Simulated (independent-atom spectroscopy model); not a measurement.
Model calculation of the specular X-ray reflectivity by Parratt recursion with Névot-Croce roughness and Henke factors; no beam divergence or background; θ is the grazing angle of incidence, not 2θ. Photon energy 8047.8 eV (λ = 1.5406 Å).

**Question.** A film of BaTiO₃ lies on SrTiO₃ (density 5.12 g/cm³, roughness 0.19 nm). What thickness, density and surface roughness give this curve?

(θ (°), log₁₀ R): (0.080, -0.02), (0.110, -0.03), (0.140, -0.04), (0.170, -0.06), (0.200, -0.07), (0.230, -0.09), (0.260, -0.12), (0.290, -0.17), (0.320, -0.30), (0.350, -0.66), (0.380, -0.95), (0.410, -1.18), (0.440, -1.46), (0.470, -1.54), (0.500, -1.68), (0.530, -1.92), (0.560, -2.02), (0.590, -2.04), (0.620, -2.19), (0.650, -2.39), (0.680, -2.43), (0.710, -2.44), (0.740, -2.56), (0.770, -2.76), (0.800, -2.80), (0.830, -2.77), (0.860, -2.86), (0.890, -3.05), (0.920, -3.13), (0.950, -3.08), (0.980, -3.12), (1.010, -3.29), (1.040, -3.43), (1.070, -3.39), (1.100, -3.36), (1.130, -3.48), (1.160, -3.67), (1.190, -3.69), (1.220, -3.62), (1.250, -3.67), (1.280, -3.85), (1.310, -3.97), (1.340, -3.89), (1.370, -3.86), (1.400, -4.00), (1.430, -4.19), (1.460, -4.19), (1.490, -4.09), (1.520, -4.14), (1.550, -4.34), (1.580, -4.47), (1.610, -4.36), (1.640, -4.31), (1.670, -4.44), (1.700, -4.67), (1.730, -4.66), (1.760, -4.53), (1.790, -4.56), (1.820, -4.78), (1.850, -4.94)

**Answer.** The curve was made with thickness 31.8 nm, density 5.95 g/cm³ and roughness 0.45 nm. In a fit the fringe spacing fixes the thickness, the fringe contrast, and the critical angle where the film's is the higher one, the density, and the decay at high angle the roughness. Three successive clear minima on this grid, from 1.43° to 1.7°, give λ/(2Δsin θ) ≈ 33 nm without a refraction correction.
